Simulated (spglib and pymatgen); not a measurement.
Simulated powder pattern, Cu Kα1, λ = 1.54056 Å (kinematic, ideal powder, no thermal factors, no anomalous dispersion; the 14 strongest lines at most, above 1 %, up to 2θ = 90°):

| 2θ (°) | I/Imax (%) |
|---|---|
| 23.61 | 36 |
| 27.94 | 100 |
| 38.58 | 27 |
| 39.58 | 10 |
| 41.24 | 36 |
| 45.74 | 11 |
| 46.91 | 16 |
| 48.31 | 12 |
| 52.39 | 9.2 |
| 61.34 | 18 |
| 63.46 | 7.9 |
| 67.21 | 11 |
| 75.73 | 7.4 |
| 77.48 | 9.3 |

### Question
To which candidate does the pattern belong?
(A) HgO, P3₂21 (No. 154), a = b = 3.7473 Å, c = 8.8990 Å, α = β = 90.00°, γ = 120.00°
(B) MgTe, F-43m (No. 216), a = b = c = 6.4640 Å, α = β = γ = 90.00°
(C) HgS, F-43m (No. 216), a = b = c = 5.9393 Å, α = β = γ = 90.00°
(D) HgTe, P3₂21 (No. 154), a = b = 4.6629 Å, c = 10.4080 Å, α = β = 90.00°, γ = 120.00°

### Answer
D, HgTe, P3₂21 (No. 154), a = b = 4.6629 Å, c = 10.4080 Å, α = β = 90.00°, γ = 120.00°

Other candidates: MgTe, DFT-relaxed, Materials Project mp-13033; HgO, DFT-relaxed, Materials Project mp-1077107; HgS, DFT-relaxed, Materials Project mp-1123.

Structure: Materials Project mp-1071269, relaxed with DFT. Worked out with spglib and pymatgen to 0.01 Å.
